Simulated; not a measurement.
BaHfO3 (cubic perovskite). The slice is one period of a {110} plane (indices of the conventional cell) through atoms, with edges u (4.16 Å) and v (5.88 Å, at 90° to u); positions are given as fractions (u, v). Atoms: Ba at (0.00, 0.50); Hf at (0.50, 0.00); O at (0.00, 0.00).

All values below come from PBEsol (plane waves to 420 eV, PAW, scalar-relativistic). k mesh 8×8×8. Near the nuclei the density is pseudised (PAW). BaHfO3 is run without spin polarisation. BaHfO3 was relaxed with its symmetry unable to fall. Spin-orbit coupling is left out, though Hf is heavy. The relaxation of BaHfO3 began in P4mm and ended in cubic Pm-3m.

```tsv
v \ u	0.00	0.18	0.35	0.53	0.71	0.88
0.88	0.111	0.022	0.002	0.004	0.003	0.048
0.75	0.006	0.002	0.002	0.003	0.001	0.003
0.62	0.004	0.001	0.002	0.002	0.001	0.002
0.50	0.000	0.006	0.001	0.000	0.002	0.005
0.38	0.004	0.001	0.002	0.002	0.001	0.002
0.25	0.006	0.002	0.002	0.003	0.001	0.003
0.12	0.111	0.022	0.002	0.004	0.003	0.048
0.00	0.002	0.055	0.008	0.002	0.004	0.122
```

Values: density of the highest valence band (whole band, smooth part) in e/Å³. 

Around which element is the density of the highest valence band (whole band, smooth part) largest on this plane?

O. Mean over a disc round each atom, of radius 0.45 times the shortest bond: O 0.111, Hf 0.006, Ba 0.004 e/Å³.
